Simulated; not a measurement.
The cell whose phonons are given is a generated cell of Sn: the first start was made by placing the elements on the sites of a structure type, and the end was not matched to a known phase here, so it may be hypothetical. Known forms of Sn include space group No. 141, 227.

Phonons of a relaxed structure of Sn by density-functional perturbation theory (low response-accuracy setting, no LO–TO term) at Γ and zone-boundary points with q components 0 or ½ of the primitive reciprocal vectors. Calculation: r2SCAN (plane waves to 500 eV, PAW, scalar-relativistic). Γ-centred k-mesh 18×18×16, Fermi–Dirac smearing 0.05 eV. The values are rounded to 5 cm⁻¹; in metals and narrow-gap cells they move by 10 % and more with mesh and smearing.

```yaml
crystal:
  lattice:
    - [3.23338, 0.00000, 0.00000]
    - [-1.61669, 2.80019, 0.00000]
    - [0.00000, 0.00000, 3.04969]
  atoms:
    - { symbol: Sn, position: [0.00000, 0.00000, 0.00000] }
```

Space group P6/mmm (No. 191), AFLOW prototype A_hP1_191_a (A_f, simple hexagonal, as in a tin-rich Hg–Sn alloy).

Are there soft modes? Where, and how strong?

It is dynamically unstable: imaginary modes at L (½, 0, ½) (15i cm⁻¹).

Give the phonon wavenumbers.


```tsv
q	wavenumbers (cm⁻¹; i marks imaginary)
Γ	0 (×3)
M (½, 0, 0)	30, 35, 110
A (0, 0, ½)	35 (×2), 130
L (½, 0, ½)	15i, 85, 125
```

The atoms are displaced along the most unstable mode at L (½, 0, ½) (largest move 0.15 Å) and cell and atoms are relaxed. What results?

The pattern moves Sn by 1.00 (largest amplitude of each element, relative to the largest of all) and lowers the symmetry to Imma (No. 74) in a cell of 2 atoms. On relaxation it does not go back: it reaches I4₁/amd (No. 141), AFLOW prototype A_tI4_141_a (A5, as in Sn), 0.01 eV/atom below the parent; volume -0.1 %.

```cif
data_Sn4
_chemical_formula_sum 'Sn4'
_space_group_name_H-M_alt 'I41/amd :1'
_space_group_IT_number 141
_space_group_name_Hall 'I 4bw 2bw -1bw'
_cell_length_a 5.87864
_cell_length_b 5.87864
_cell_length_c 3.19316
_cell_angle_alpha 90.000
_cell_angle_beta 90.000
_cell_angle_gamma 90.000
loop_
_atom_site_label
_atom_site_type_symbol
_atom_site_symmetry_multiplicity
_atom_site_Wyckoff_symbol
_atom_site_fract_x
_atom_site_fract_y
_atom_site_fract_z
_atom_site_occupancy
Sn1 Sn 4 a 0.00000 0.00000 0.00000 1
```
(The calculation used a cell of 2 atoms; values per cell refer to that cell.)

No spin polarisation in the result.
